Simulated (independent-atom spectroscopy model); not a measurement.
Calculated: angle-resolved photoelectron peak ratio of a uniform film on a substrate, with effective attenuation lengths from TPP-2M inelastic mean free paths (nominal band gaps) corrected for elastic scattering by the single-scattering albedo, Dirac-Hartree-Slater cross sections, magic-angle geometry in the dipole approximation. Angles are from the surface normal. Film La (5.9 g/cm³) on InP (4.81 g/cm³), photon energy 1486.7 eV, peaks La 3d5/2 (film) and In 3d5/2 (substrate).

Attenuation lengths: 1.19 nm for the film peak in the film, 1.73 nm for the substrate peak in the film and 1.98 nm in the substrate.

Problem. The model is R = R∞·[1 − exp(−d/(L_f cos θ))]/exp(−d/(L_s cos θ)), with L_f and L_s the lengths of the film and substrate peaks in the film, and R∞ = 1.627 the ratio of the two bulk signals. How thick is the film?

| emission angle (°) | film/substrate ratio |
| --- | --- |
| 0 | 1.34 |
| 10 | 1.36 |
| 20 | 1.44 |
| 30 | 1.58 |
| 40 | 1.84 |
| 45 | 2.04 |
| 50 | 2.30 |
| 55 | 2.68 |

Solution. d = 0.84 nm. At normal emission 1 − exp(−d/L_f) = 0.506 and exp(−d/L_s) = 0.616, which gives R ≈ 1.34.
